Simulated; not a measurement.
# AcAs in the zincblende structure

The computed numbers are results of HSE06, scalar-relativistic (no spin polarisation) in a plane-wave PAW code at 600 eV, Γ-centred 4×4×4 mesh, 0.05 eV Gaussian smearing. The datasets are the program's generated set soft_2.

```
Ac As
1.0
     0.00000    3.52152    3.52152
     3.52152    0.00000    3.52152
     3.52152    3.52152    0.00000
Ac As
1 1
Direct
  0.00000 0.00000 0.00000
  0.25000 0.25000 0.25000
```

The structure was built from a prototype; whether the compound forms in it isn't claimed.

The volume is at zero pressure for this level.

Path: Γ–X–U | K–Γ–L–W–X, with Γ = (0.000, 0.000, 0.000), X = (-0.500, -0.500, 0.000), U = (-0.375, -0.375, 0.250), K = (-0.375, 0.000, 0.375), L = (0.000, 0.000, 0.500), W = (-0.500, -0.250, 0.250) in reciprocal vectors of the calculation's cell.

Bands as a text map, energy in eV from the Fermi level (dashes), each leg drawn with the same width:
```
  2.86 |    ****   ** **** *******
  2.57 | *        **      *       
  2.29 |               *          
  2.00 |          *               
  1.71 |  *         *      *      
  1.43 | *            *     *     
  1.14 |   *******           *****
  0.86 |*            *            
  0.57 |                          
  0.29 |                          
  0.00 |--------------------------
 -0.29 |                          
 -0.57 |                          
 -0.86 |    ***              *****
 -1.14 |   *  ****          *   * 
 -1.43 |        ***        *   *  
 -1.71 |  *       **    ***   *   
 -2.00 |**          ****   ***    
 -2.29 | *        * * * ******    
 -2.57 |        ** *   *      *   
 -2.86 |  *   **               *  
 -3.14 |   ***                  **
 -3.43 |                          
 -3.71 |                          
 -4.00 |                          
 -4.29 |                          
 -4.57 |                          
 -4.86 |                          
        Γ   X   UK   Γ   L   W   X
```

Problem. By these bands, is it a metal or an insulator, and if it has a gap, where are the band edges on this path?

Solution. An insulator with a gap of 1.76 eV on the path, the valence band topping at W and the conduction band bottoming at Γ; the smallest direct gap is 2.08 eV.

Formal charges Ac³⁺, As³⁻ balance and leave closed shells on every ion, so a band insulator is expected, and the gap is 1.76 eV.

Within 0.6 eV of the edges the projected states are 71 % As 4p at the top of the valence band and 81 % Ac 6d at the bottom of the conduction band. The valence edge mixes anion p with metal states, so the bond is partly covalent and the gap isn't a plain transfer from As to Ac.

Scalar-relativistic only: spin–orbit splittings of the heavy atoms' levels are missing.

Run time: the HSE06 single point behind this (2 atoms in its input) took 24 min on 4 threads of Arm Neoverse N1, with a peak memory of 5.3 GiB. The command was `dft run input.yaml --threads 4 --pin off --max-ram 6144MiB --backend cpu --events-out ev --progress --plain --runs-dir out`. The host was shared, and the program was a development build.
